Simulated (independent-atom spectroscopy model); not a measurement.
## X-ray reflectivity of SiC / SiO₂

Model calculation of the specular X-ray reflectivity by Parratt recursion with Névot-Croce roughness and Henke factors; no beam divergence or background; θ is the grazing angle of incidence, not 2θ. Photon energy 10000 eV; layers from the top.

```
layer  density (g/cm³)  thickness (nm)  roughness of its top (nm)
  SiC             3.07            7.34                       0.47
 SiO₂              2.2       substrate                       0.85
```

(θ (°), log₁₀ R): (0.100, -0.01), (0.150, -0.01), (0.200, -0.55), (0.250, -1.00), (0.300, -1.39), (0.350, -1.78), (0.400, -2.19), (0.450, -2.61), (0.500, -2.97), (0.550, -3.16), (0.600, -3.20), (0.650, -3.24), (0.700, -3.31), (0.750, -3.43), (0.800, -3.60), (0.850, -3.80), (0.900, -4.03), (0.950, -4.22), (1.000, -4.35), (1.050, -4.42), (1.100, -4.47), (1.150, -4.52), (1.200, -4.61), (1.250, -4.72), (1.300, -4.86), (1.350, -5.01), (1.400, -5.15), (1.450, -5.26), (1.500, -5.36), (1.550, -5.44), (1.600, -5.52), (1.650, -5.61), (1.700, -5.70), (1.750, -5.81), (1.800, -5.93), (1.850, -6.04), (1.900, -6.15), (1.950, -6.26), (2.000, -6.36), (2.050, -6.45), (2.100, -6.55), (2.150, -6.65), (2.200, -6.76), (2.250, -6.87), (2.300, -6.98), (2.350, -7.09), (2.400, -7.20), (2.450, -7.30), (2.500, -7.41), (2.550, -7.52)

The reflectivity stays below one half from 0.2° on. Away from its ends the grid shows no minima deeper than 0.02 in log₁₀ R, and log₁₀ R is -7.5 at 2.55°.
